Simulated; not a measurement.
The relaxed structure here is a generated cell of BP: the first start was made by placing the elements on the sites of a structure type, and the end was not matched to a known phase here, so it may be hypothetical. Known forms of BP include space group No. 216.

One stationary structure of BP. Space group P4₂/mmc (No. 131). These are r2SCAN (plane waves to 500 eV, PAW, scalar-relativistic) values and carry that method's errors.

```xyz
4
Lattice="3.0039 0.0000 0.0000 0.0000 3.0039 0.0000 0.0000 0.0000 5.2521" Properties=species:S:1:pos:R:3 pbc="T T T"
B      0.0000     1.5020     0.0000
B      1.5020     0.0000     2.6260
P      0.0000     0.0000     1.3130
P      0.0000     0.0000     3.9390
```

```yaml
volume_per_atom: 11.85 Å³
band_gap: zero (metallic)
Density of states at the Fermi level: about 0.37 states/eV/atom (0.05 eV Fermi–Dirac broadening, 15×15×9 k-mesh)
shortest_distances: B–P 1.99 Å; P–P 2.63 Å; B–B 3.00 Å
k-mesh: 15×15×9
```

Band energies at high-symmetry points (eV from the Fermi level; labels of this space group; no spin-orbit coupling), from −5 eV up to 3.0 eV:

| point | energies |
|---|---|
| Γ | -3.54 -3.54 -1.60 1.76 1.76 1.97 1.97 2.33 |
| X | -3.75 -2.49 1.86 3.03 |
| M | -3.26 0.37 0.37 0.44 |
| Z | -3.03 -3.03 -0.98 -0.98 |
| R | -2.79 -2.30 -0.79 1.72 2.86 |
| A | -2.01 -2.01 -1.60 -1.60 |

No spin polarisation in the result.

The run could not lower the symmetry of its start; a shaken copy of this end point relaxes with r2SCAN to P2 (No. 3), 0.43 eV/atom lower.
